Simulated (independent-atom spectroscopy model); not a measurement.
# X-ray reflectivity of NiO / V / Cr / HfO₂ / InP

Model calculation of the specular X-ray reflectivity by Parratt recursion with Névot-Croce roughness and Henke factors; no beam divergence or background; θ is the grazing angle of incidence, not 2θ. Photon energy 6930.3 eV; layers from the top.

```
layer  density (g/cm³)  thickness (nm)  roughness of its top (nm)
  NiO             6.02            3.68                       0.66
    V             5.31            3.58                       0.94
   Cr             6.58            13.9                       0.85
 HfO₂             8.93            3.15                       0.96
  InP             4.81       substrate                       0.16
```

| θ (°) | log₁₀ R |
| --- | --- |
| 0.1 | -0.01 |
| 0.15 | -0.02 |
| 0.2 | -0.02 |
| 0.25 | -0.04 |
| 0.3 | -0.06 |
| 0.35 | -0.11 |
| 0.4 | -0.32 |
| 0.45 | -1.15 |
| 0.5 | -1.17 |
| 0.55 | -1.84 |
| 0.6 | -1.76 |
| 0.65 | -1.53 |
| 0.7 | -1.92 |
| 0.75 | -2.52 |
| 0.8 | -2.04 |
| 0.85 | -2.03 |
| 0.9 | -2.52 |
| 0.95 | -3.50 |
| 1 | -2.74 |
| 1.05 | -2.70 |
| 1.1 | -3.29 |
| 1.15 | -4.44 |
| 1.2 | -3.24 |
| 1.25 | -3.23 |
| 1.3 | -3.94 |
| 1.35 | -4.26 |
| 1.4 | -3.49 |
| 1.45 | -3.50 |
| 1.5 | -4.14 |
| 1.55 | -4.78 |
| 1.6 | -3.88 |
| 1.65 | -3.86 |
| 1.7 | -4.46 |
| 1.75 | -5.31 |
| 1.8 | -4.22 |
| 1.85 | -4.16 |
| 1.9 | -4.71 |
| 1.95 | -5.46 |
| 2 | -4.47 |
| 2.05 | -4.36 |
| 2.1 | -4.76 |
| 2.15 | -5.66 |
| 2.2 | -4.81 |
| 2.25 | -4.60 |
| 2.3 | -4.86 |
| 2.35 | -5.45 |
| 2.4 | -5.12 |
| 2.45 | -4.88 |
| 2.5 | -5.04 |
| 2.55 | -5.44 |
| 2.6 | -5.31 |
| 2.65 | -5.10 |
| 2.7 | -5.19 |
| 2.75 | -5.50 |
| 2.8 | -5.49 |
| 2.85 | -5.30 |
| 2.9 | -5.34 |
| 2.95 | -5.55 |
| 3 | -5.62 |
| 3.05 | -5.49 |

The reflectivity stays below one half from 0.4° on. Away from its ends the grid shows 13 minima deeper than 0.02 in log₁₀ R, and log₁₀ R is -5.5 at 3.05°.
